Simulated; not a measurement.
B6P:
```
CELL_PARAMETERS angstrom
      2.98999     1.72627     3.94280
     -2.98999     1.72627     3.94280
      0.00000    -3.45254     3.94280
ATOMIC_POSITIONS crystal
  B  0.18390 0.71752 0.18390
  B  0.81610 0.28248 0.81610
  B  0.18390 0.18390 0.71752
  B  0.81610 0.81610 0.28248
  B  0.71752 0.18390 0.18390
  B  0.28248 0.81610 0.81610
  B  0.01279 0.32656 0.01279
  B  0.98721 0.67344 0.98721
  B  0.01279 0.01279 0.32656
  B  0.98721 0.98721 0.67344
  B  0.32656 0.01279 0.01279
  B  0.67344 0.98721 0.98721
  P  0.40513 0.40513 0.40513
  P  0.59487 0.59487 0.59487
```

Relaxed with r²SCAN.

Task: Give charges and volumes of the independent atoms from Bader basins, DFT-r²SCAN with PAW potentials.

Result: 

```csv
atom,Bader charge (e),Bader volume (Å³)
B1,+0.13,6.6
B7,+0.13,7.8
P13,-0.79,17.9
```

Space group R-3m. The workflow started from a Materials Project entry (that database holds measured and hypothetical structures alike); the Crystallography Open Database copy checked does not list it. Whether it is the stable phase at ambient conditions was not checked. The cell was relaxed with r²SCAN under the symmetry of its start; its stability against distortions is not shown here.

Potentials: the later of the program's two PAW sets.
